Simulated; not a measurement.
NbAs (NbAs type, space group I4_1md)

```
NbAs
1.0
   -1.73679     1.73679     5.87436
    1.73679    -1.73679     5.87436
    1.73679     1.73679    -5.87436
Nb As
2 2
Cartesian
  0.00000   0.00000  11.73566
  0.00000   1.73679   2.92412
  0.00000   0.00000   4.90052
  1.73679   0.00000   1.96335
```

The slice is a (100) plane (indices of the conventional cell) through the point (0.417, 0.417, 0.000) (fractional), spanned by u = [101] and v = [110] in vectors of this cell: u (3.47 Å) and v (11.75 Å, at 90° to u). It covers one period; positions are fractions (u, v).

Method: PBE (plane waves to 420 eV, PAW, scalar-relativistic). k mesh 19×19×19. Inside the PAW spheres the values are not all-electron values, and peaks at nuclei hang on which shells count as valence. At this level the bands of NbAs touch or barely overlap. NbAs is run without spin polarisation. NbAs was relaxed with its symmetry unable to fall. Relaxed NbAs has the space group of a phase filed in the COD or a table of measured cells, and wasn't matched to it further.

Task: Predict the map of the electron localisation function (ELF) on the slice.

Result: 
```
|xx4488662222668844|
|778888331111338888|
|888844225555224488|
|664422889999882244|
|44113399xxxx993311|
|22112299xxxx992211|
|221111779999771111|
|222211114444111122|
|222233332222333322|
|111133556666553311|
|554422336666332244|
|999955114444115599|
|xxxx881133331188xx|
|xxxx771133331177xx|
|999933113333113399|
|443311112222111133|
|222211111111111122|
|665522000000002255|
|665522000000002255|
|554433222222223344|
|444466776666776644|
|446688887777888866|
|33668877xxxx778866|
|22558855xxxx558855|
|00336666xxxx666633|
|001155777777775511|
|000033778888773300|
|221122446666442211|
|666655444444445566|
|777777553333557777|
|xx4488773333778844|
|xxxx777733337777xx|
```
Scale: ten equal steps from 0.05 (start of '0') to 0.77 (end of '9'), in the order '0123456789'. Values: electron localisation function (ELF). The map has 9 points along u (two characters each, u = 0 at the left) and 32 along v (v = 0 in the bottom row). Points within 0.5 Å of a nucleus are blanked (x), as the pseudised field means little there.
